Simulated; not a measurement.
Consider the following.

CdTe:
```cif
data_CdTe
_chemical_formula_sum 'Cd1 Te1'
_space_group_name_H-M_alt 'P 1'
_space_group_IT_number 1
_cell_length_a 4.63769
_cell_length_b 4.63769
_cell_length_c 4.63769
_cell_angle_alpha 60.000
_cell_angle_beta 60.000
_cell_angle_gamma 60.000
loop_
_space_group_symop_operation_xyz
  'x, y, z'
loop_
_atom_site_label
_atom_site_type_symbol
_atom_site_fract_x
_atom_site_fract_y
_atom_site_fract_z
_atom_site_occupancy
Cd1 Cd 0.00000 0.00000 0.00000 1
Te1 Te 0.75000 0.75000 0.75000 1
```

This is the r²SCAN-relaxed structure.

All from DFT-r²SCAN with PAW potentials, unless another level is named. Give the Bader charges.

Cd +0.62, Te -0.62 e.

Space group F-43m (zinc blende). Symmetry was held in the r²SCAN relaxation; of distortions, only those at the zone centre were tested. Scalar-relativistic: spin–orbit coupling is off unless named, which matters more the heavier the elements.

Potentials: the earlier of the program's two PAW sets. The files were generated under PBE; for other functionals the program regenerates the frozen cores, and for LDA and PBEsol the local potential too.
